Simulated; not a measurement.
ScF3 (ReO3-type structure)

The computed numbers are results of PBE, scalar-relativistic (no spin polarisation) in a plane-wave PAW code at 420 eV, 8×8×8 k-mesh, Gaussian smearing of 0.05 eV. The datasets are the program's generated set soft_2.

```
Sc F
1.0
     4.06306    0.00000    0.00000
     0.00000    4.06306    0.00000
     0.00000    0.00000    4.06306
Sc F
1 3
Direct
  0.00000 0.00000 0.00000
  0.50000 0.00000 0.00000
  0.00000 0.00000 0.50000
  0.00000 0.50000 0.00000
```

The start was a prototype's sites filled with these elements; the Crystallography Open Database holds the compound in this structure. The ideal cubic cell shuts out tilts of the octahedra, which such structures often take.

Cell and atoms are those of this level's equilibrium.

The cell has space group Pm-3m (read at 0.01 Å). In it the stress is 0.00, 0.00, 0.00, 0.00, 0.00, 0.00 GPa and the largest force component 0.000 eV/Å. Each change below starts from this cell, without further relaxation. Stress is in GPa, positive in compression, in the order xx, yy, zz, yz, xz, xy; energies are counted from the cell above.

Task: One atom was moved along a Cartesian axis, and these forces appeared. Which atom, and about how far?
```tsv
atom	Fx (eV/Å)	Fy	Fz
Sc1	0.028	0.000	0.000
F2	0.135	0.000	0.000
F3	-0.031	0.000	0.000
F4	-0.133	0.000	0.000
```

Result: Atom 4 (F) is moved by 0.08 Å along x; the energy changes by 5.3 meV per cell.

Task: One atom was moved along a Cartesian axis, and these forces appeared. Which atom, and about how far?
```
atom  Fx (eV/Å)     Fy     Fz
 Sc1      0.017  0.000  0.000
  F2      0.085  0.000  0.000
  F3     -0.020  0.000  0.000
  F4     -0.082  0.000  0.000
```

Result: Atom 4 (F) is moved by 0.05 Å along x; the energy changes by 2.1 meV per cell.

Task: What stress follows from an engineering strain of 3 % in zz, atoms carried along?

Result: -0.51, -0.51, -5.98, 0.00, 0.00, 0.00 GPa; the energy changes by 39.6 meV per cell. The gap on the mesh goes from 6.14 eV to 5.91 eV.
The change of the stress over the strain gives a clamped-atom stiffness of about 199 GPa for this component, a secant value that lies under the elastic constant in tension and over it in compression, by several per cent for each per cent of strain.
In a harmonic crystal the energy would rise by V(½Cε² − σ₀ε), with σ₀ the stress of the unstrained cell, = 37.6 meV, close to the run's value; the rest has the sign of the anharmonic part, which a secant stiffness overstates.

Task: A single strain component, atoms carried along, gave the stress 5.16, 0.38, 0.38, 0.00, 0.00, 0.00. Which component, and about how large?

Result: An engineering strain of -2 % in xx; the energy changes by 20.9 meV per cell.

Task: All atoms and the cell are disturbed at random:
```
CELL_PARAMETERS angstrom
4.07353 0.01646 -0.00728
0.01646 4.06243 -0.01012
-0.00728 -0.01012 4.05727
ATOMIC_POSITIONS crystal
Sc 0.01897 0.00063 0.04278
F 0.51961 0.00608 0.96022
F 0.96836 0.99171 0.53786
F 0.99306 0.50158 0.95915
```
Give the energy change, the stress and the forces.

Result: 295.7 meV per cell; stress -2.45, -1.99, -1.41, 0.04, -0.49, -0.22 GPa. The gap on the mesh goes from 6.14 eV to 5.86 eV.
```
atom  Fx (eV/Å)      Fy      Fz
 Sc1     -0.140   0.017  -0.546
  F2     -0.627  -0.016   0.811
  F3      0.473   0.066  -1.032
  F4      0.294  -0.068   0.766
```

Task: All atoms and the cell are disturbed at random:
```
CELL_PARAMETERS angstrom
4.07130 0.04654 0.01164
0.04654 4.06112 0.07144
0.01164 0.07144 4.05919
ATOMIC_POSITIONS crystal
Sc 0.01230 0.98221 0.02643
F 0.44255 0.00520 0.97767
F 0.01036 0.01386 0.50056
F 0.03479 0.49872 0.99534
```
Give the energy change, the stress and the forces.

Result: 599.5 meV per cell; stress 12.95, 2.08, 2.97, -0.31, -1.28, 0.22 GPa. The gap on the mesh goes from 6.14 eV to 6.49 eV.
```
atom  Fx (eV/Å)      Fy      Fz
 Sc1     -3.210   0.342  -0.648
  F2      4.265   0.030  -0.096
  F3     -0.462  -0.093   0.652
  F4     -0.593  -0.278   0.093
```

Kohn–Sham gaps of semilocal functionals lie under measured ones, often by a third or more. The relaxed cell is 4 % larger in volume than the cell of this structure in the Crystallography Open Database (16.15 Å³/atom, 2014).

Timing: 7 timed runs behind this (PBE single point; inputs of 4 atoms) took 1.1 to 7.5 s of wall time each (median 4.3 s), on 4 threads of Arm Neoverse V2. Launch command: `dft run input.yaml --threads 4 --pin off --max-ram 7168MiB --backend cpu --events-out ev --progress --plain --runs-dir out`. The hosts were shared, so the times are rough. The program was a development build.
